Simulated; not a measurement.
An input:

Input:
```yaml
crystal:
  lattice:
    - [0.0, 2.773287, 2.773287]
    - [2.773287, 0.0, 2.773287]
    - [2.773287, 2.773287, 0.0]
  atoms:
    - { symbol: Ce, position: [0.0, 0.0, 0.0], spin: 1.0 }
    - { symbol: O, position: [0.25, 0.25, 0.25], spin: 0.0 }
    - { symbol: O, position: [0.75, 0.75, 0.75], spin: 0.0 }
kpoints:
  mp_grid: { grid: [8, 8, 8] }
basis: { xc_grid: 2 }
hamiltonian:
  xc: pbe
  pseudopotentials: { kind: paw }
magnetization: { spin_polarized: true }
scf:
  occupations: { method: gaussian, width: 0.05 }
relax:
  f_tol: 0.02
  max_steps: 150
  cell: {}
output: { eigenvalues: true, populations: true }
```

Task: How many symmetry operations and irreducible k-points will the run report?

Result: 48 operations, 29 of 512 k-points.

Task: With a cutoff of 420 eV, how many plane waves at Γ?

Result: 869.

It took around 25 core-seconds (rough) on shared server cores.

Space group Fm-3m (fluorite). The PBE relaxation kept the symmetry of its start. The workflow began spin-polarised and lost its moments. The 4f shell is in the valence. No Hubbard U is applied. Spin–orbit coupling is left out wherever it is not named.

Potentials: the later of the program's two PAW sets.

The program is a plane-wave DFT code.
